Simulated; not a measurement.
Phonons of hypothetical ZnIn2O4 (space group I-4) at Γ, N = (0.5, 0.0, 0.0), X = (0.5, 0.5, 0.0), M = (0.5, 0.5, 0.5).

hypothetical ZnIn2O4 (space group I-4)

```xyz
7
Lattice="-2.3939 2.3939 5.0469 2.3939 -2.3939 5.0469 2.3939 2.3939 -5.0469" Properties=species:S:1:pos:R:3 pbc="T T T"
In     0.0000     0.0000     5.0469
In     2.3939     0.0000     2.5234
Zn     0.0000     0.0000     0.0000
O      3.5277     1.0557     1.1321
O     -1.1338     1.3382     6.1789
O      1.0557     1.2601    -1.1321
O      1.3382     1.1338     3.9148
```

Calculation: PBE (plane waves to 420 eV, PAW, scalar-relativistic). DFPT wavenumbers on a 8×8×8 k mesh, in cm⁻¹; i marks imaginary ones, q is in fractions of the reciprocal vectors of the cell shown, and the three acoustic modes at Γ are left out. The non-analytic (LO-TO) term is not included, so polar modes at Γ have their transverse values. The crystal is an insulator here, with a PBE gap of 0.88 eV. ZnIn2O4 was placed on the given prototype; in this space group it isn't among the measured cells at hand, so it is a hypothetical phase, unless it forms under other conditions. ZnIn2O4 was relaxed with its symmetry unable to fall.

```csv
q,wavenumbers (cm⁻¹)
Γ,"107 (×2), 116, 147 (×2), 205, 270 (×2), 280, 299, 436 (×2), 481, 510, 521 (×2), 525, 581"
"N = (0.5, 0.0, 0.0)","37, 70, 96, 109, 113, 124, 137, 157, 200, 252, 271, 284, 304, 455, 460, 473, 511, 524, 539, 570, 581"
"X = (0.5, 0.5, 0.0)","30, 51, 56, 83, 104, 118, 120, 183, 221, 257, 271, 289, 307, 435, 445, 449, 501, 532, 542, 568, 576"
"M = (0.5, 0.5, 0.5)","64 (×2), 85 (×2), 103, 132, 143 (×2), 163, 275, 276 (×2), 334, 448 (×2), 465, 514 (×2), 525, 591, 601"
```

Highest of the listed modes: 601 cm⁻¹ at M = (0.5, 0.5, 0.5).
